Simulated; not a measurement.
## RaF₂ (CdI2-type structure)

Computed with an electronic-structure code (plane waves, PAW, 600 eV cutoff): PBEsol, scalar-relativistic, no spin polarisation, Γ-centred 6×6×4 mesh, 0.05 eV Gaussian smearing; PAW files: the program's generated set soft_2.

```
Ra F
1.0
     4.29458    0.00000    0.00000
    -2.14729    3.71922    0.00000
     0.00000    0.00000    6.73948
Ra F
1 2
Direct
  0.00000 0.00000 0.00000
  0.33333 0.66667 0.14298
  0.66667 0.33333 0.85702
```

The start was a prototype's sites filled with these elements. The Crystallography Open Database lists the compound in space group Fm-3m, so this is a trial structure.

Path: Γ–M–K–Γ–A–L–H–A | L–M | H–K, with Γ = (0.000, 0.000, 0.000), M = (0.500, 0.000, 0.000), K = (0.333, 0.333, 0.000), A = (0.000, 0.000, 0.500), L = (0.500, 0.000, 0.500), H = (0.333, 0.333, 0.500) in reciprocal vectors of the calculation's cell.

Question: Is it a metal or an insulator, and if it has a gap, where are the band edges on this path?

Answer: An insulator with a gap of 5.34 eV on the path, the valence band topping at L and the conduction band bottoming at Γ; the smallest direct gap is 5.50 eV.

Bands as a text map, energy in eV from the Fermi level (dashes), each leg drawn with the same width:
```
  5.57 |   **       ****  *     *        **      ****      **      ********
  5.14 |     ********  ***       *      *      *** * *       ******   **** 
  4.71 |       *********          *    ********     ***   *********       *
  4.29 |     **         *          *****              ****                 
  3.86 |    *            *         ***                   *                 
  3.43 |   *              *       *                                        
  3.00 |  *                *   ***                                         
  2.57 |**                  ***                                            
  2.14 |                                                                   
  1.71 |                                                                   
  1.29 |                                                                   
  0.86 |                                                                   
  0.43 |                                                                   
  0.00 |-------------------------------------------------------------------
 -0.43 |                                                                   
 -0.86 |                                                                   
 -1.29 |                                                                   
 -1.71 |                                                                   
 -2.14 |                                                                   
 -2.57 |    *******     ***             *******     ***   *********        
 -3.00 |*******************************************************************
 -3.43 |    ***************             ********** ****   *********  ******
 -3.86 |*******************************************************************
 -4.29 |**                  **********                  **                 
 -4.71 |                                                                   
 -5.14 |                                                                   
 -5.57 |                                                                   
 -6.00 |                                                                   
        Γ      M      K      Γ      A      L      H      AL       MH      K
```

Formal charges Ra²⁺, F⁻ balance and leave closed shells on every ion, so a band insulator is expected, and the gap is 5.34 eV.

Within 0.6 eV of the edges the projected states are 94 % F 2p at the top of the valence band and 88 % Ra 7s at the bottom of the conduction band. The lowest excitation takes an electron from F back to Ra, as in ionic insulators.

Semilocal functionals underestimate band gaps, commonly by a third or more. Scalar-relativistic only: spin–orbit splittings of the heavy atoms' levels are missing. The program warned that the potential is rough where the density is thin (voids or gaps), so long spacings are poorly fixed. The structure is built of weakly bound layers, and this functional has no dispersion term, so their spacing and all that hangs on it (volume, the soft elastic constants, low modes, dielectric constants) are poorly given.

Run time: the PBEsol single point behind this (3 atoms in its input) needed 15 s of wall time on 4 threads of Arm Neoverse N1, with a peak memory of 0.83 GiB. Launch command: `dft run input.yaml --threads 4 --pin off --max-ram 4096MiB --backend cpu --events-out ev --progress --plain --runs-dir out`. The host was shared with other jobs. The program was a development build.
